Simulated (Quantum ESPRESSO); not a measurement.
Field gradients of CsNO3 from the PAW reconstruction of the field gradient on a scalar-relativistic PBE ground state (a modified build of Quantum ESPRESSO, JTH datasets), 25 Ha, k-mesh 4×4×5 through Γ:

```
CsNO3
1.0
    5.55044     0.00000     0.00000
    0.00000     6.15494     0.00000
    0.00000     0.00000     5.07935
Cs N O
2 2 6
Direct
  0.50000   0.00000   0.59830
  0.00000   0.50000   0.40170
  0.00000   0.00000   0.00596
  0.50000   0.50000   0.99404
  0.50000   0.67749   0.11832
  0.50000   0.32251   0.11832
  0.00000   0.82251   0.88168
  0.00000   0.17749   0.88168
  0.50000   0.50000   0.74531
  0.00000   0.00000   0.25469
```
Geometry: a computed entry of the Materials Project; it was not checked against measured cells. It is CsNO3 in Pmmn; whether this form has been observed was not checked. Stability against distortions was not tested.

Vzz is the sum of three terms, each taken along its main axis: the smooth valence density, the ions (nucleus and frozen core) with the augmentation charges of all other spheres, and the all-electron minus smooth density in the atom's own sphere. The split hangs on the datasets.  Cores are frozen. Against all-electron runs on small test molecules, this scheme's |Vzz| missed by under 1 % on N, −2 to +6 % on O. Cs had no test against all-electron runs. Spin–orbit coupling is left out, a limit on Cs.

```
site                   smooth valence density  ions and other spheres  own sphere  Vzz (a.u.)
---------------------  ----------------------  ----------------------  ----------  ----------
Cs (atoms 1, 2)                         0.002                  -0.003  (withheld)  (withheld)
N (atoms 3, 4)                          1.144                  -1.150  (withheld)  (withheld)
O1 (atoms 5, 6, 7, 8)                  -0.282                   0.822  (withheld)  (withheld)
O2 (atoms 9, 10)                       -0.304                   0.847  (withheld)  (withheld)
```

Task: Complete the blanks.

Result: 
- Cs (atoms 1, 2), own sphere: -0.481
- Cs (atoms 1, 2), Vzz (a.u.): -0.482
- N (atoms 3, 4), own sphere: -0.020
- N (atoms 3, 4), Vzz (a.u.): -0.026
- O1 (atoms 5, 6, 7, 8), own sphere: 1.655
- O1 (atoms 5, 6, 7, 8), Vzz (a.u.): 2.196
- O2 (atoms 9, 10), own sphere: 1.664
- O2 (atoms 9, 10), Vzz (a.u.): 2.208
